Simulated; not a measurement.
A starting guess for NbRu:

```
CELL_PARAMETERS angstrom
      0.00000     2.50562     2.50562
      2.50562     0.00000     2.50562
      2.50562     2.50562     0.00000
ATOMIC_POSITIONS crystal
  Ru 0.00000 0.00000 0.00000
  Nb 0.50000 0.50000 0.50000
```

Task: What pressure does PBE in a plane-wave PAW code find here?

Result: 25.7 GPa.

Task: Cell and atoms are relaxed under the start's symmetry. What changes?

Result: The volume grows by 11.4 % and the energy changes by -131 meV/atom; space group Fm-3m. Structure at the end of this first relaxation, on a coarse k-mesh:
```
CELL_PARAMETERS angstrom
      0.00000     2.59750     2.59750
      2.59750     0.00000     2.59750
      2.59750     2.59750     0.00000
ATOMIC_POSITIONS crystal
  Ru 0.00000 0.00000 0.00000
  Nb 0.50000 0.50000 0.50000
```

The start of the workflow was typed in or built on a structure type; neither database checked (COD, Materials Project) lists it. COD files the formula under space group No. 123, 221, so this cell is another polymorph or a model. Its standing as an ambient phase is unchecked. The cell was relaxed with PBE under the symmetry of its start; its stability against distortions is not shown here. No spin polarisation was allowed. Its formation energy is positive at this level, so the cell may be metastable or incomplete.

Potentials: the earlier of the program's two PAW sets.
